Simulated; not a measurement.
Input file for the program:

Input:
```yaml
crystal:
  lattice:
    - [-2.0996477749, 2.0996477749, 5.4007551897]
    - [2.0996477749, -2.0996477749, 5.4007551897]
    - [2.0996477749, 2.0996477749, -5.4007551897]
  atoms:
    - { symbol: Sr, position: [0.0, 0.0, 0.0] }
    - { symbol: Ge, position: [0.3686222072, 0.3686222072, 0.0] }
    - { symbol: Ge, position: [0.6313777928, 0.6313777928, 0.0] }
    - { symbol: Ir, position: [0.25, 0.75, 0.5] }
    - { symbol: Ir, position: [0.75, 0.25, 0.5] }
kpoints:
  mp_grid: { grid: [14, 14, 14] }
  band_path:
    path:
      - [[0.0, 0.0, 0.0], [0.0, 0.0, 0.5], [0.25, 0.25, 0.25], [0.0, 0.5, 0.0], [0.0, 0.0, 0.0], [0.5, 0.5, -0.5], [0.2877853907, 0.7122146093, -0.2877853907]]  # Γ-X-P-N-Γ-M-S
      - [[-0.2877853907, 0.2877853907, 0.2877853907], [0.0, 0.0, 0.0]]  # S_0-Γ
      - [[0.0, 0.0, 0.5], [-0.0755707815, 0.0755707815, 0.5]]  # X-R
      - [[0.5, 0.5, -0.0755707815], [0.5, 0.5, -0.5]]  # G-M
    npoints: 12
hamiltonian:
  xc: r2scan
  pseudopotentials: { kind: paw }
scf:
  n_extra_bands: 10
  convergence: { dr2_threshold: 0.0000000001 }
  occupations: { method: gaussian, width: 0.05 }
checkpoint: { write: metal.run }
output:
  forces: true
  stress: true
  eigenvalues: true
  cutoff_correction: 700 eV
  dos:
    e_range: [-15.0, 12.0]
    de: 0.05
    nscf_kmesh: { grid: [21, 21, 21] }
    projected: { site_lists: { cell: [Ge, Ir, Sr] } }
```

Output (shortened):

```
basis.fft_grid_basis auto: the FFT boxes are laid along the combinations [[1, 0, 1], [0, 1, 1], [0, 0, 1]] of the cell's own vectors, 4.199, 4.199 and 6.163 Å …
Pseudopotential: Sr, paw, valence charge 10
Pseudopotential: Ge, paw, valence charge 14
Pseudopotential: Ir, paw, valence charge 17
Functional definition: r2SCAN
Crystal: 5 atoms, lattice volume = 95.237 Å³
Basis set: ecut = 500 eV, 2403 PW (Γ), FFT grids on a1+a3, a2+a3, a3, exchange–correlation on 128×128×180 points (64 copies of the dense FFT grid, shifted against one another)
Bands: 46, of which v1, the nominal top of the filled ones, is band 36 counted from 1 (35 counted from 0)
Symmetry: 16 space group operations
Space group: I4/mmm (ITA 139), of the structure as read, at distance tolerance 4.6e-5 Å
k-points: 244 of 2744
SCF iter   1: F=—  HF=-36061.914445 eV  |F-HF|=—  |Δ(HF+E_count)|=         —  Δρ=1.16e-2  dr2=2.24e-1  dr2_τ=1.29e-1  ethr=1.77e-3  ⟨swp⟩=7.1  Hψ=48087  notcnv=0  defer=167
preconditioner: auto → Kerker (q_TF=auto, 2.604 Å⁻¹)
SCF iter   2: F=—  HF=-36061.989819 eV  |F-HF|=—  |Δ(HF+E_count)|=   7.54e-2  Δρ=4.04e-3  dr2=2.29e-2  dr2_τ=6.81e-3  ethr=3.11e-4  ⟨swp⟩=2.8  Hψ=19739  notcnv=0  defer=1168
SCF iter   3: F=—  HF=-36061.991108 eV  |F-HF|=—  |Δ(HF+E_count)|=   1.29e-3  Δρ=2.04e-3  dr2=7.78e-3  dr2_τ=1.24e-4  ethr=3.18e-5  ⟨swp⟩=1.5  Hψ=10316  notcnv=0  defer=1168
SCF iter   4: F=—  HF=-36061.990096 eV  |F-HF|=—  |Δ(HF+E_count)|=   1.01e-3  Δρ=6.02e-4  dr2=6.54e-4  dr2_τ=1.72e-5  ethr=1.08e-5  ⟨swp⟩=2.0  Hψ=13808  notcnv=0  defer=1168
SCF iter   5: F=—  HF=-36061.990024 eV  |F-HF|=—  |Δ(HF+E_count)|=   7.12e-5  Δρ=2.50e-4  dr2=8.96e-5  dr2_τ=3.75e-6  ethr=9.09e-7  ⟨swp⟩=2.0  Hψ=16559  notcnv=0  defer=1168
SCF iter   6: F=—  HF=-36061.989957 eV  |F-HF|=—  |Δ(HF+E_count)|=   6.71e-5  Δρ=1.05e-4  dr2=2.36e-5  dr2_τ=1.23e-6  ethr=1.24e-7  ⟨swp⟩=2.0  Hψ=16637  notcnv=0  defer=1168
SCF iter   7: F=—  HF=-36061.989956 eV  |F-HF|=—  |Δ(HF+E_count)|=   1.52e-6  Δρ=4.59e-5  dr2=3.33e-6  dr2_τ=2.29e-7  ethr=3.28e-8  ⟨swp⟩=2.0  Hψ=14105  notcnv=0  defer=1168
SCF iter   8: F=—  HF=-36061.989956 eV  |F-HF|=—  |Δ(HF+E_count)|=   1.97e-7  Δρ=8.20e-6  dr2=1.23e-7  dr2_τ=1.50e-8  ethr=4.62e-9  ⟨swp⟩=2.0  Hψ=13431  notcnv=0  defer=1168
SCF iter  11: F=-36061.989956 eV  HF=-36061.989956 eV  |F-HF|=2.18e-11  |Δ(HF+E_count)|=  1.60e-10  Δρ=2.10e-7  dr2=4.64e-11  dr2_τ=2.82e-12  ethr=1.00e-12  ⟨swp⟩=10.1  Hψ=58651  notcnv=0
SCF 1 converged in 11 iterations: F = -36061.989956 eV  dr2 = 4.64e-11
NSCF: frozen V_eff on 112 k-points
NSCF: frozen V_eff on 726 k-points
SCF converged after 11 iterations
Free energy (F): -36061.989956 eV
Harris-Foulkes:  -36061.989956 eV  (|F-HF|=2.18e-11)
Internal energy: -36061.988870 eV  (E = F + TS)
E sigma→0 (E₀):  -36061.989413 eV
Entropy (-TS):   -0.001086 eV (-0.217 meV/atom)
Estimated correction to a cutoff of 700 eV: -0.008838 eV
Fermi energy:    14.909935 eV
--- Per-component energies (eV) ---
  E_band       = -714.707962
  E_kinetic    = 1721.721480
  E_local      = -9048.031900  (includes V_loc(G=0)·N_el)
  E_nonlocal   = 1191.870744
  E_hartree    = 3760.655694
  E_xc         = -815.297182
  E_vxc        = -985.026998  (∫ρ·V_xc dr)
  E_paw        = -25285.654517  (= ΣΔE_a)
  E_vpaw       = -1175.760845  (= ΣTr[D̂ρ^β])
  E_aug_tail   = 0.000016  (compensation charges beyond the density's cutoff)
  E_vtau       = 59.208487  (kinetic-family band-sum trace: ∫τ·v_τ [+ j·A + Jᵃ·Aᵃ] dr)
  E_ewald      = -7584.301850
  E_core_change = -2.951355  (= ΣΔE_core)
  E_smearing   = -0.001086  (= −TS)
  E_closure    = 0.000000  (closes the sum)
  Σ components = -36061.989956   (vs F -36061.989956, Δ=0.00e0)
  [band-id]    e_kinetic+e_local+e_nonlocal+2·e_hartree+e_vxc+e_vpaw+e_augmentation_tail+e_vtau = -714.707628   (vs E_band -714.707962, Δ=3.34e-4)
--- Forces (eV/Å), atoms counted from 1 ---
  atom   1  Sr     0.00000000     0.00000000     0.00000000
  atom   2  Ge     0.00000000     0.00000000     0.00003219
  atom   3  Ge     0.00000000     0.00000000    -0.00003219
  atom   4  Ir     0.00000000     0.00000000     0.00000000
  atom   5  Ir     0.00000000     0.00000000     0.00000000
  max |Σ_I F_I| component: 3.47e-18 eV/Å
--- Stress (GPa, compression-positive) ---
        0.002234       0.000000       0.000000
        0.000000       0.002234       0.000000
        0.000000       0.000000       0.002050
  P = ⅓ Tr σ = 0.0022 GPa (0.022 kbar)
--- Band table (eV; the first three rows and the last of 244) ---
  k-point 0: bands = ["-79.2170", "-79.2023", "-35.6759", "-35.6759", "-35.5100", "-35.5100", "-35.4054", "-35.3687", "-21.5501", "-10.3414", "-10.3245", "-10.3245", "-10.2950", "-10.2950", "-10.2904", "-10.2845", "-10.2684", "-10.2640", "-10.2569", …
  k-point 1: bands = ["-79.2166", "-79.2026", "-35.6769", "-35.6670", "-35.5194", "-35.5092", "-35.4045", "-35.3696", "-21.5494", "-10.3414", "-10.3251", "-10.3248", "-10.2959", "-10.2953", "-10.2896", "-10.2845", "-10.2683", "-10.2638", "-10.2571", …
  k-point 2: bands = ["-79.2156", "-79.2036", "-35.6798", "-35.6420", "-35.5456", "-35.5070", "-35.4018", "-35.3720", "-21.5472", "-10.3414", "-10.3266", "-10.3256", "-10.2981", "-10.2963", "-10.2880", "-10.2845", "-10.2679", "-10.2636", "-10.2576", …
  k-point 243: bands = ["-79.2170", "-79.2023", "-35.6759", "-35.6759", "-35.5100", "-35.5100", "-35.4055", "-35.3687", "-21.5492", "-10.3409", "-10.3239", "-10.3239", "-10.2956", "-10.2956", "-10.2941", "-10.2809", "-10.2650", "-10.2644", "-10.2603", …
```

Cost: around 7 core-minutes (rough) on shared cores.

The workflow started from a Materials Project entry (that database holds measured and hypothetical structures alike); the Crystallography Open Database copy checked does not list it. Whether it is the stable phase at ambient conditions was not checked. The cell was relaxed with r²SCAN under the symmetry of its start; whether a distortion lowers the energy is not shown. No spin polarisation was allowed. Scalar-relativistic: spin–orbit coupling is off unless named, which matters more the heavier the elements.

Potentials: the later of the program's two PAW sets.

The program is a plane-wave DFT code.
